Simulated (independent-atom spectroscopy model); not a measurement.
Simulated ion backscattering from a thin film (Rutherford cross sections with L'Ecuyer screening, mean atomic weights, no energy loss or resonances); ideal resolution, and atoms about as light as the ion give no peak. Conditions: 2 MeV ⁴He ions, scattering angle 170°.

Question: Which composition gives this spectrum?

| energy (keV) | relative intensity |
| --- | --- |
| 1557 | 9.4 |
| 1607 | 68.7 |
| 1816 | 100.0 |

In this model the signal per atom, relative to the largest, is 0.188 for the peak at 1557, 0.229 for the peak at 1607, 1.00 for the peak at 1816.

A. Ho₂CuGe₆
B. HoCuGe
C. Ho₃Cu₄Ge₄
D. HoCu₂Ge₂

Answer: A. Assignments: 1557 Cu, 1607 Ge, 1816 Ho. Intensity over signal per atom gives Cu 9.4/0.188 ≈ 50, Ge 68.7/0.229 ≈ 300, Ho 100.0/1.00 ≈ 100, in the ratio 1 : 6 : 2.
